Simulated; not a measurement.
Input file for the program:

Input:
```yaml
crystal:
  lattice:
    - [4.4672659304, 0.0, 0.0]
    - [-2.2336329652, 3.8687657812, 0.0]
    - [0.0, 0.0, 34.0005497985]
  atoms:
    - { symbol: Pb, position: [0.0, 0.0, 0.8530014642] }
    - { symbol: Pb, position: [0.3333333333, 0.6666666667, 0.4528235321] }
    - { symbol: Pb, position: [0.3333333333, 0.6666666667, 0.6524934265] }
    - { symbol: Pb, position: [0.3333333333, 0.6666666667, 0.2531724504] }
    - { symbol: Pb, position: [0.3333333333, 0.6666666667, 0.0534971683] }
    - { symbol: I, position: [0.6666666667, 0.3333333333, 0.1083512551] }
    - { symbol: I, position: [0.6666666667, 0.3333333333, 0.7072955398] }
    - { symbol: I, position: [0.0, 0.0, 0.1983545943] }
    - { symbol: I, position: [0.3333333333, 0.6666666667, 0.7981771014] }
    - { symbol: I, position: [0.6666666667, 0.3333333333, 0.5076466761] }
    - { symbol: I, position: [0.0, 0.0, 0.9986898511] }
    - { symbol: I, position: [0.6666666667, 0.3333333333, 0.3079961708] }
    - { symbol: I, position: [0.6666666667, 0.3333333333, 0.9078295726] }
    - { symbol: I, position: [0.0, 0.0, 0.3980013556] }
    - { symbol: I, position: [0.0, 0.0, 0.5976598416] }
kpoints:
  mp_grid: { grid: [7, 7, 1] }
basis: { xc_grid: 2, fft_grid_basis: typed }
hamiltonian:
  xc: lda
  pseudopotentials: { kind: paw }
scf:
  occupations: { method: fixed }
checkpoint: { read: static.run }
output: { write_density: true, elf: true, volumetric_format: npy }
```

Output (shortened):

```
Pseudopotential: Pb, paw, valence charge 14
Pseudopotential: I, paw, valence charge 17
Functional definition: SPW92
Crystal: 15 atoms, lattice volume = 587.625 Å³
Basis set: ecut = 420 eV, 11531 PW (Γ), exchange–correlation on 60×60×480 points (8 copies of the dense FFT grid, shifted against one another)
Bands: 144, of which v1, the nominal top of the filled ones, is band 120 counted from 1 (119 counted from 0)
Symmetry: 6 space group operations
Space group: P3m1 (ITA 156), of the structure as read, at distance tolerance 8.4e-5 Å
k-points: 8 of 49 (time reversal used)
Stability of the state it starts from, as read at its close in the unpolarized treatment …
iter 1 solved again at ethr=1.61e-7 eV; its pass at ethr=3.10e-3 eV (dr2=3.87e-4 eV) is discarded
SCF iter   1: F=—  HF=-131579.149951 eV  |F-HF|=—  |Δ(HF+E_count)|=         —  Δρ=4.18e-7  dr2=8.59e-10  ethr=1.61e-7  ⟨swp⟩=3.0  Hψ=6670  notcnv=0  defer=176
preconditioner: auto → Resta (q_TF=auto, 2.350 Å⁻¹)
SCF iter   2: F=—  HF=-131579.150232 eV  |F-HF|=—  |Δ(HF+E_count)|=   2.81e-4  Δρ=2.64e-7  dr2=4.46e-10  ethr=1.00e-12  ⟨swp⟩=19.4  Hψ=8763  notcnv=0
SCF iter   3: F=-131579.150232 eV  HF=-131579.150232 eV  |F-HF|=1.46e-10  |Δ(HF+E_count)|=  1.75e-10  Δρ=1.51e-7  dr2=1.23e-10  ethr=1.00e-12  ⟨swp⟩=1.0  Hψ=2187  notcnv=0
SCF 1 converged in 3 iterations: F = -131579.150232 eV  dr2 = 1.23e-10
SCF converged after 3 iterations
Free energy (F): -131579.150232 eV
Harris-Foulkes:  -131579.150232 eV  (|F-HF|=1.46e-10)
Internal energy: -131579.150232 eV  (E = F + TS)
E sigma→0 (E₀):  -131579.150232 eV
Fermi energy:    5.778339 eV
--- Per-component energies (eV) ---
  E_band       = -4248.121274
  E_kinetic    = 3338.429650
  E_local      = -26374.504797  (includes V_loc(G=0)·N_el)
  E_nonlocal   = 909.906334
  E_hartree    = 12843.285494
  E_xc         = -2373.323787
  E_vxc        = -1959.052253  (∫ρ·V_xc dr)
  E_paw        = -97094.632533  (= ΣΔE_a)
  E_vpaw       = -5849.471083  (= ΣTr[D̂ρ^β])
  E_aug_tail   = 0.000712  (compensation charges beyond the density's cutoff)
  E_ewald      = -22835.734887
  E_core_change = 7.423582  (= ΣΔE_core)
  E_smearing   =  0.000000  (= −TS)
  E_closure    = 0.000000  (closes the sum)
  Σ components = -131579.150232   (vs F -131579.150232, Δ=0.00e0)
  [band-id]    e_kinetic+e_local+e_nonlocal+2·e_hartree+e_vxc+e_vpaw+e_augmentation_tail = -4248.120451   (vs E_band -4248.121274, Δ=8.24e-4)
--- Band table (eV; the first three rows and the last of 8) ---
  k-point 0: bands = ["-38.2971", "-38.2968", "-38.2968", "-38.2966", "-38.2965", "-38.2965", "-38.2951", "-38.2951", "-38.2948", "-38.2948", "-38.2948", "-38.2948", "-38.2948", "-38.2947", "-38.2947", "-38.2937", "-38.2936", "-38.2936", "-38.2935", …
  k-point 1: bands = ["-38.2971", "-38.2968", "-38.2968", "-38.2966", "-38.2965", "-38.2965", "-38.2950", "-38.2950", "-38.2948", "-38.2948", "-38.2948", "-38.2948", "-38.2948", "-38.2947", "-38.2947", "-38.2937", "-38.2936", "-38.2936", "-38.2935", …
  k-point 2: bands = ["-38.2970", "-38.2968", "-38.2968", "-38.2966", "-38.2965", "-38.2965", "-38.2950", "-38.2950", "-38.2949", "-38.2948", "-38.2948", "-38.2948", "-38.2948", "-38.2947", "-38.2947", "-38.2937", "-38.2936", "-38.2936", "-38.2934", …
  k-point 7: bands = ["-38.2970", "-38.2969", "-38.2968", "-38.2966", "-38.2965", "-38.2965", "-38.2949", "-38.2949", "-38.2949", "-38.2949", "-38.2948", "-38.2948", "-38.2947", "-38.2947", "-38.2947", "-38.2937", "-38.2936", "-38.2936", "-38.2933", …
```

Cost: about 80 core-seconds (a rough figure) on shared cores.

The first step of the workflow began from a Materials Project structure, measured or hypothetical; the Crystallography Open Database files this formula in space group No. 156, but the cells were not matched. It is not the phase usual at ambient conditions (space group No. 164). The cell was relaxed with LDA under the symmetry of its start; its stability against distortions is not shown here. A crystal of weakly bound layers computed without a dispersion correction: the cell and the soft elastic constants depend strongly on that. Spin–orbit coupling is left out wherever it is not named.

Potentials: the later of the program's two PAW sets.

The program is a plane-wave DFT code.
